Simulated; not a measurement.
LaSF:
```xyz
6
Lattice="4.0569 0.0000 0.0000 0.0000 4.0569 0.0000 0.0000 0.0000 7.0264" Properties=species:S:1:pos:R:3 pbc="T T T"
La     0.0000     2.0284     5.3992
La     2.0284     0.0000     1.6272
S      2.0284     0.0000     4.5643
S      0.0000     2.0284     2.4620
F      2.0284     2.0284     0.0000
F      0.0000     0.0000     0.0000
```

Relaxed with PBE.

Problem. Which orbitals make up the states near the band edges at the PBE level (PAW)?

Solution. Top 1 eV of the valence band: S 3p 79 %, La 5d 10 %. Bottom 1 eV of the conduction band: La 5d 57 %, La 4f 33 %. Projections are on Löwdin-orthogonalised atomic valence shells; empty p or d shells of many metals are not among them.

Problem. Tabulate the density of states.

Solution. States/eV per cell of 6 atoms, in 0.25 eV bins, energy from the valence-band maximum.

```tsv
E (eV)	total	La 4f	F 2p	S 3p
-7.85	0.00	0.00	0.00	0.00
-7.60	0.00	0.00	0.00	0.00
-7.35	0.00	0.00	0.00	0.00
-7.10	0.00	0.00	0.00	0.00
-6.85	0.00	0.00	0.00	0.00
-6.60	0.00	0.00	0.00	0.00
-6.35	0.00	0.00	0.00	0.00
-6.10	0.00	0.00	0.00	0.00
-5.85	0.00	0.00	0.00	0.00
-5.60	1.26	0.01	0.98	0.05
-5.35	8.26	0.06	6.76	0.19
-5.10	11.63	0.12	9.80	0.25
-4.85	9.87	0.10	8.63	0.17
-4.60	5.78	0.05	5.20	0.07
-4.35	5.40	0.06	4.98	0.06
-4.10	5.80	0.06	5.45	0.05
-3.85	0.00	0.00	0.00	0.00
-3.60	0.00	0.00	0.00	0.00
-3.35	0.00	0.00	0.00	0.00
-3.10	0.00	0.00	0.00	0.00
-2.85	0.00	0.00	0.00	0.00
-2.60	0.40	0.00	0.01	0.28
-2.35	6.17	0.07	0.32	4.27
-2.10	6.14	0.11	0.33	4.28
-1.85	2.11	0.05	0.09	1.54
-1.60	4.01	0.10	0.13	2.93
-1.35	5.56	0.16	0.19	4.06
-1.10	7.58	0.21	0.31	5.52
-0.85	5.27	0.20	0.17	4.12
-0.60	6.13	0.25	0.14	4.92
-0.35	3.64	0.20	0.10	2.93
-0.10	0.98	0.06	0.04	0.81
0.15	0.00	0.00	0.00	0.00
0.40	0.00	0.00	0.00	0.00
0.65	0.00	0.00	0.00	0.00
0.90	0.00	0.00	0.00	0.00
1.15	0.00	0.00	0.00	0.00
1.40	0.00	0.00	0.00	0.00
1.65	0.09	0.01	0.00	0.00
1.90	0.27	0.06	0.00	0.01
2.15	0.44	0.14	0.01	0.01
2.40	0.74	0.32	0.01	0.02
2.65	1.55	0.90	0.02	0.03
2.90	5.27	4.29	0.03	0.04
3.15	36.65	34.80	0.13	0.12
```

Space group P4/nmm. The workflow started from a Materials Project entry (that database holds measured and hypothetical structures alike); the Crystallography Open Database files this formula in space group No. 129, but the cells were not matched. Whether it is the stable phase at ambient conditions was not checked. Symmetry was held in the PBE relaxation; its stability against distortions is not shown here. Spin–orbit coupling is left out wherever it is not named.

Potentials: the later of the program's two PAW sets.
